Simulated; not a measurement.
MoPd (rock salt, Fm-3m), a = b = c = 5.145 Å, α = β = γ = 90.00°; the cell used has 2 atoms.

Relaxed with PBEsol.

Problem. Decompose the optical modes at the zone centre into irreducible representations, and say which are infrared and Raman allowed.

Solution. Point group m-3m: Γ_opt = T1u. Infrared: T1u. Raman: none.

Problem. Assign frequencies (DFPT, the unnamed program at the PBEsol level (PAW)).

Solution. T1u 143 cm⁻¹.

The start of the workflow was typed in or built on a structure type; neither database checked (COD, Materials Project) lists it. Its standing as an ambient phase is unchecked. Symmetry was held in the PBEsol relaxation. At this level the phase is mechanically unstable. The run is not spin-polarised. Its formation energy is positive at this level, so the cell may be metastable or incomplete. As this level gives no gap, phonon frequencies hold no LO–TO term and depend on the k-mesh and smearing (Fermi–Dirac, 0.1 eV here).

Potentials: the earlier of the program's two PAW sets. The files were generated under PBE; for other functionals the program regenerates the frozen cores, and for LDA and PBEsol the local potential too.
